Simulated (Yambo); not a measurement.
Yambo run on a free-standing WS2 monolayer (symmetry P-6m2, slab cell 16.1 Å high). The wavefunctions come from this Quantum ESPRESSO step (PBE, PseudoDojo standard norm-conserving files, scalar-relativistic):

```
&CONTROL
  calculation = 'nscf'
  pseudo_dir = './pseudo'
  outdir = './out'
/
&SYSTEM
  ibrav = 0
  nat = 3
  ntyp = 2
  ecutwfc = 74.0
  ecutrho = 296.0
  occupations = 'fixed'
  force_symmorphic = .true.
  nbnd = 96
  assume_isolated = '2D'
/
&ELECTRONS
  conv_thr = 3.0000000000000004e-09
  diago_full_acc = .true.
  diago_thr_init = 1e-08
/
ATOMIC_SPECIES
S 32.0600 S.upf
W 183.8400 W.upf
CELL_PARAMETERS angstrom
  3.159155330811   0.000000000000   0.000000000000
 -1.579577665406   2.735908770984   0.000000000000
  0.000000000000   0.000000000000  16.100000000000
ATOMIC_POSITIONS crystal
S   0.333333333000   0.666666667000  -0.097926262500
S   0.333333333000   0.666666667000   0.097926262500
W   0.666666666333   0.333333333667   0.000000000000
K_POINTS automatic
6 6 1 0 0 0
```

Yambo input:

```
rim_cut
gw0
dyson
el_el_corr
HF_and_locXC
ppa
em1d
rim_w
RandQpts= 1000000
RandGvec= 2 Ry
CUTGeo= "slab z"
EXXRLvcs= 74 Ry
VXCRLvcs= 296 Ry
Chimod= "HARTREE"
% BndsRnXp
 2 | 95 |
%
NGsBlkXp= 6 Ry
% LongDrXp
 1.0 | 1.0 | 0.0 |
%
RandGvecW= 1000 mRy
PPAPntXp= 27.2114 eV
% GbndRnge
 1 | 95 |
%
GTermKind= "BG"
DysSolver= "n"
ExtendOut
% QPkrange
 1 | 1 | 13 | 14 |
 4 | 4 | 13 | 14 |
 7 | 7 | 13 | 14 |
%
```

k points by index: 1 = Γ, 4 = M, 7 = K.

Resulting energies as the program prints them:

```
#    K-point    Band    Eo [eV]    E [eV]    E-Eo [eV]    Vxc [eV]    Vnlxc [eV]    Sc|Eo [eV]    Sc|E [eV]    dSc/dw|Eo [eV]    Re(Z)    Im(Z)
#
    1    13    -0.135403    -0.277634    -0.142231    -14.41542    -15.25407    0.650725    0.696413    -8.729975    0.757094    -0.002931
    1    14    2.934951    3.724627    0.789676    -15.17095    -10.52301    -3.599070    -3.858262    -8.927986    0.752945    -0.002985
    4    13    -0.953174    -1.258618    -0.305444    -13.82932    -15.51440    1.281196    1.379636    -8.763426    0.756390    -0.002913
    4    14    2.952845    3.976355    1.023511    -17.57839    -12.12297    -4.084673    -4.431910    -9.228589    0.746733    -0.003067
    7    13    0.000000    -0.041014    -0.041014    -15.20831    -15.66058    0.397896    0.411259    -8.832055    0.754950    -0.002896
    7    14    1.921812    2.788713    0.866901    -16.36274    -12.01755    -3.195654    -3.478289    -8.868788    0.754180    -0.002985
```
(The two width columns are left out.) Convergence of these settings isn't established.

Spin-orbit coupling is not included.

Geometry relaxed with PBE+D3(BJ).
